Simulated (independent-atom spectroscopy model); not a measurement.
# X-ray reflectivity of ZnO / SrTiO₃

Simulated: specular X-ray reflectivity by Parratt recursion with Névot-Croce roughness and Henke factors; no beam divergence or background; θ is the grazing angle of incidence, not 2θ. Photon energy 10000 eV; layers from the top.

| layer | density (g/cm³) | thickness (nm) | roughness of its top (nm) |
| --- | --- | --- | --- |
| ZnO | 5.35 | 5.37 | 0.94 |
| SrTiO₃ | 5.12 | substrate | 0.9 |

| θ (°) | log₁₀ R |
| --- | --- |
| 0.1 | -0.04 |
| 0.15 | -0.06 |
| 0.2 | -0.10 |
| 0.25 | -0.30 |
| 0.3 | -1.23 |
| 0.35 | -1.65 |
| 0.4 | -1.96 |
| 0.45 | -2.22 |
| 0.5 | -2.47 |
| 0.55 | -2.71 |
| 0.6 | -2.96 |
| 0.65 | -3.21 |
| 0.7 | -3.46 |
| 0.75 | -3.71 |
| 0.8 | -3.95 |
| 0.85 | -4.18 |
| 0.9 | -4.38 |
| 0.95 | -4.57 |
| 1 | -4.74 |
| 1.05 | -4.92 |
| 1.1 | -5.10 |
| 1.15 | -5.30 |
| 1.2 | -5.51 |
| 1.25 | -5.74 |
| 1.3 | -5.99 |
| 1.35 | -6.25 |
| 1.4 | -6.52 |
| 1.45 | -6.79 |
| 1.5 | -7.04 |
| 1.55 | -7.27 |
| 1.6 | -7.49 |
| 1.65 | -7.70 |
| 1.7 | -7.91 |
| 1.75 | -8.13 |
| 1.8 | -8.37 |
| 1.85 | -8.63 |
| 1.9 | -8.92 |

The reflectivity stays below one half from 0.3° on. Away from its ends the grid shows no minima deeper than 0.02 in log₁₀ R, and log₁₀ R is -8.9 at 1.9°.
